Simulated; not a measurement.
MnPS3:
```
MnPS3
1.0
    3.01533     5.22538     0.00000
   -3.01533     5.22538     0.00000
   -1.98883     0.00000     6.50593
Mn P S
2 2 6
Cartesian
  0.00000   6.97335   0.00000
  0.00000   3.47741   0.00000
 -3.01324   5.22538   1.09860
  1.02441   5.22538   5.40734
 -2.03488   3.52661   1.61768
  0.04605   6.92415   4.88825
  0.04605   3.52661   4.88825
 -2.03488   6.92415   1.61768
 -3.04157   5.22538   4.89813
  1.05274   5.22538   1.60781
```
The run started spin-polarised and ended antiferromagnetic, with the two Mn moments opposed.

Relaxed with r²SCAN+D4.

### Question
Give charges and volumes of the independent atoms from Bader basins, plane-wave PAW r²SCAN+D4.

### Answer


| atom | Bader charge (e) | Bader volume (Å³) |
|---|---|---|
| Mn1 | +1.27 | 11.6 |
| Mn2 | +1.27 | 11.6 |
| P3 | +1.32 | 10.6 |
| S5 | -0.86 | 26.9 |
| S9 | -0.87 | 26.4 |

Space group C2/m. The workflow started from a Materials Project entry (that database holds measured and hypothetical structures alike); the Crystallography Open Database copy checked does not list it. Its standing as an ambient phase is unchecked. The r²SCAN+D4 relaxation kept the symmetry of its start, as lowered by the spin order; its stability against distortions is not shown here. Spin order of the final state: antiferromagnetic, chosen from 5 collinear starts compared on coarse meshes (ties went to the first, and starts can fall back to one state), not a proven ground state. Other orbital occupations within this spin state were not tried. No Hubbard U is applied.

Potentials: the later of the program's two PAW sets.
